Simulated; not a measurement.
Ge₄H:
```yaml
crystal:
  lattice:
    - [4.06932, 0.00000, 0.00000]
    - [-2.03466, 3.52413, 0.00000]
    - [0.00000, 0.00000, 54.00000]
  atoms:
    - { symbol: Ge, position: [0.33333, 0.66667, 0.40104] }
    - { symbol: Ge, position: [0.66667, 0.33333, 0.41564] }
    - { symbol: Ge, position: [0.66667, 0.33333, 0.46158] }
    - { symbol: Ge, position: [0.00000, 0.00000, 0.47696] }
    - { symbol: Ge, position: [0.00000, 0.00000, 0.52304] }
    - { symbol: Ge, position: [0.33333, 0.66667, 0.53842] }
    - { symbol: Ge, position: [0.33333, 0.66667, 0.58436] }
    - { symbol: Ge, position: [0.66667, 0.33333, 0.59896] }
    - { symbol: H, position: [0.33333, 0.66667, 0.37216] }
    - { symbol: H, position: [0.66667, 0.33333, 0.62784] }
```
Free-standing layer in the xy plane with vacuum along z and no interaction between images.

Relaxed with PBE.

### Question
All from PBE in a plane-wave PAW code, unless another level is named. Give the electron effective mass with spin–orbit coupling, in the valley at Γ.

### Answer
0.068 mₑ.

### Question
And the gap with spin–orbit coupling?

### Answer
0.17 eV.

### Question
And the HSE06 ionisation potential?

### Answer
4.72 eV.

Space group P-3m1 (diamond (111) sheet of 4 bilayers). The layer was typed in or built on a layer type; whether it exists free-standing was not checked. Symmetry was held in the PBE relaxation; whether a distortion lowers the energy is not shown. Spin–orbit coupling is left out wherever it is not named.

Potentials: the later of the program's two PAW sets.
